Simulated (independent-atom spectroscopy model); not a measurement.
## Microprobe k-ratios of Zr₄Al₃

Material: Zr₄Al₃, density 5.354 g/cm³ (from a DFT-relaxed cell). k-ratios are calculated against notional pure-element standards by Monte Carlo with 8000 tracks; absorption is included, secondary fluorescence is not, and H to Be give no line.

Input settings:

```yaml
task: "epma"
elements: ["Zr", "Al"]
counts: [4, 3]
density: 5.354   # g/cm^3
beam_energy: 10.0   # keV
take_off_angle: 52.5   # deg
```

Beam 10 keV at normal incidence, take-off angle 52.5°.

| line | mass share (%) | k-ratio | k / mass fraction | escaping fraction | mean depth (nm) |
| --- | --- | --- | --- | --- | --- |
| Zr Lα | 81.9 | 0.763 | 0.93 | 0.90 | 160 |
| Al Kα | 18.1 | 0.192 | 1.06 | 0.86 | 160 |

Run: 0.50 s of CPU time on 1 thread of Intel(R) Xeon(R) Processor @ 2.60GHz (shared host), peak memory 0.87 GiB. The time includes the standards where they had not yet been cached.
